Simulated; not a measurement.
BaAlHO$_{2}$ in space group P4/mmm (No. 123; Ba on 1d, Al on 1a, O on 2f, H on 1b), the unnamed program at the PBE level (PAW), all energies at zero smearing, with the estimated change up to a 700 eV cutoff added, with one set of potentials and settings (totals compare only within such a set). Cell of 5 atoms (1 Ba, 1 Al, 2 O, 1 H): -7643.585 eV.

| element | reference phase | E (eV/atom) |
|---|---|---|
| Ba | Im-3m, 1 atoms in the cell | -5949.7005 |
| Al | Fm-3m, 1 atoms in the cell | -537.5055 |
| O | C2/m, 4 atoms in the cell, spin-polarised | -565.0042 |
| H | Cmce, 4 atoms in the cell | -15.8829 |

Formation energy per atom, worked out: (-7643.585 − 1×(-5949.7005) − 1×(-537.5055) − 2×(-565.0042) − 1×(-15.8829))/5 = -2.098 eV/atom (-202 kJ per mol of atoms), at 0 K, without zero-point energy or fitted corrections.

The start of the workflow was typed in or built on a structure type; neither database checked (COD, Materials Project) lists it. Whether it is the stable phase at ambient conditions was not checked. Symmetry was held in the PBE relaxation; its stability against distortions is not shown here. The references are the lowest solids computed at this level, not always the standard phases (solids in place of the gases). Scalar-relativistic: spin–orbit coupling is off unless named, which matters more the heavier the elements.

Potentials: the earlier of the program's two PAW sets.
